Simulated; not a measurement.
InPt$_{3}$C:
```
CELL_PARAMETERS angstrom
      4.25028     0.00000     0.00000
      0.00000     4.25028     0.00000
      0.00000     0.00000     4.25028
ATOMIC_POSITIONS crystal
  In 0.00000 0.00000 0.00000
  Pt 0.00000 0.50000 0.50000
  Pt 0.50000 0.00000 0.50000
  Pt 0.50000 0.50000 0.00000
  C  0.50000 0.50000 0.50000
```

Relaxed with PBE. Special points in fractions of this cell's reciprocal vectors: Γ (0.000, 0.000, 0.000); X (0.000, 0.500, 0.000); M (0.500, 0.500, 0.000); R (0.500, 0.500, 0.500).

Problem. List the band energies nearest the Fermi level at these points for plane-wave PAW PBE.

Solution. In eV from the Fermi level; about four levels below and three above (degenerate sets whole), none deeper than 8.9 eV; points with the same levels are listed once.

```
k                          below                above
-  -----------------------------  -------------------
Γ        -1.01 -0.95 -0.95 -0.95       1.53 1.53 1.53
X        -2.19 -0.95 -0.26 -0.26       1.06 2.74 3.49
M        -2.22 -1.49 -0.50 -0.50  0.92 2.06 4.70 4.70
R  -2.20 -2.20 -1.15 -1.15 -1.15       0.93 0.93 0.93
```

Space group Pm-3m (anti-perovskite). The start of the workflow was typed in or built on a structure type; neither database checked (COD, Materials Project) lists it. Its standing as an ambient phase is unchecked. Symmetry was held in the PBE relaxation; whether a distortion lowers the energy is not shown. The run is not spin-polarised. Its formation energy is positive at this level, so the cell may be metastable or incomplete. Scalar-relativistic: spin–orbit coupling is off unless named, which matters more the heavier the elements.

Potentials: the earlier of the program's two PAW sets.
